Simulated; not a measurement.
## Does relaxation matter for the field gradients of PbS with a Pb vacancy?

Start: a supercell of PbS (rock salt type, Fm-3m) built from a COD entry (the entry's cell lengths or inner coordinates differ somewhat from later room-temperature determinations), with all atoms left at the host's positions.

Space group Fm-3m (No. 225); a = 17.7945 Å.

| site | Wyckoff | site symmetry | x | y | z |
| --- | --- | --- | --- | --- | --- |
| Pb1 | 48h | m.m2 | 0.1667 | 0.1667 | 0.0000 |
| Pb4 | 32f | .3m | 0.3333 | 0.1667 | 0.1667 |
| Pb14 | 24e | 4m.m | 0.5000 | 0.5000 | 0.3333 |
| S27 | 32f | .3m | 0.1667 | 0.1667 | 0.1667 |
| S29 | 24e | 4m.m | 0.5000 | 0.5000 | 0.1667 |
| S31 | 48i | m.m2 | 0.5000 | 0.3333 | 0.3333 |
| S40 | 4b | m-3m | 0.5000 | 0.5000 | 0.5000 |

One atom of each set is listed; the run and its k-mesh use a cell of 53 atoms with edges of 12.58, 12.58, 12.58 Å.

Computed with an electronic-structure code: DFT, PBE, plane waves and PAW, scalar-relativistic, 420 eV cutoff, Γ-centred 2×2×2 k-points, Fermi–Dirac smearing 0.01 eV, cell charge -2.

The largest force at the start is 0.50 eV/Å. Relaxing the ions at fixed cell moves them by 0.078 Å at most (atom 1, Pb) and 0.047 Å rms.

```json
{"site": "Pb1", "moved (Å)": "0.078", "first shell before": "6 S at 2.97 Å", "first shell after": "6 S at 2.91–3.00 Å", "V_zz before (10²¹ V/m²)": "4.82", "η before": "0.40"}
{"site": "Pb4", "moved (Å)": "0.023", "first shell before": "6 S at 2.97 Å", "first shell after": "6 S at 2.95–2.97 Å", "V_zz before (10²¹ V/m²)": "-0.047", "η before": "0.00"}
{"site": "Pb14", "moved (Å)": "0.005", "first shell before": "6 S at 2.97 Å", "first shell after": "6 S at 2.89–2.99 Å", "V_zz before (10²¹ V/m²)": "-9.70", "η before": "0.00"}
{"site": "S27", "moved (Å)": "0.016", "first shell before": "6 Pb at 2.97 Å", "first shell after": "6 Pb at 2.97–2.98 Å", "V_zz before (10²¹ V/m²)": "-0.15", "η before": "0.00"}
{"site": "S29", "moved (Å)": "0.068", "first shell before": "5 Pb at 2.97 Å", "first shell after": "5 Pb at 2.89–2.91 Å", "V_zz before (10²¹ V/m²)": "-4.41", "η before": "0.00"}
{"site": "S31", "moved (Å)": "0.027", "first shell before": "6 Pb at 2.97 Å", "first shell after": "6 Pb at 2.95–3.00 Å", "V_zz before (10²¹ V/m²)": "0.80", "η before": "0.24"}
```

Q: What are V_zz and η after the relaxation?

A: 

| site | V_zz after | η after | change of V_zz |
| --- | --- | --- | --- |
| Pb1 | -3.27 | 0.94 | – |
| Pb4 | 0.12 | 0.00 | +0.17 |
| Pb14 | -10.06 | 0.00 | -0.36 |
| S27 | 0.49 | 0.00 | +0.64 |
| S29 | -4.48 | 0.00 | -0.07 |
| S31 | 0.87 | 0.61 | +0.07 |

The largest change of V_zz along a kept axis is on S27, from -0.15 to 0.49. The whole tensor moves most on Pb1, by 1.65 along its most changed direction. In per cent, |V_zz| changes by +4 on Pb, +2 to +8 on S (all sites that start above 0.5, bar those whose gradient vanishes or changes sign or whose main axis turns by over 40°). On S31 V_xx and V_yy change places (or their axes turn by over 50°), so the two values of η hide a larger change. V_zz changes sign on S27 (same axis), Pb4 (same axis). On Pb1 the largest principal value lies along another axis in the second run, so the two V_zz can't be compared directly. Sites without a gradient aren't listed.

The defect repeats with the cell of 53 atoms, so it feels its images: sites between two images don't show the values beside a lone defect, and zeros or small values of η there can come from the images' arrangement. A uniform background compensates the cell's charge. Spin–orbit coupling is left out, which by the program's warning shifts gradients at and beside heavy atoms such as Pb by some per cent, and by up to a factor of two.
Before: With a gap of 0.4 eV on this mesh, small gradients can still move by 0.1 × 10²¹ V/m² or more as the k-mesh gets denser. The neighbours have not yet relaxed around the defect (largest force 0.50 eV/Å), so a real crystal will differ.
After: With a gap of 0.5 eV on this mesh, small gradients can still move by 0.1 × 10²¹ V/m² or more as the k-mesh gets denser.

Of two timed runs behind this (inputs of 53 atoms), the shorter took 47 s of wall time and the longer 94 s, on 4 threads of Arm Neoverse V2. Launch command: `dft run input.yaml --threads 4 --pin off --max-ram 8192MiB --backend cpu --events-out ev --progress --plain --runs-dir out`. The machines were shared, and the program was a development build.
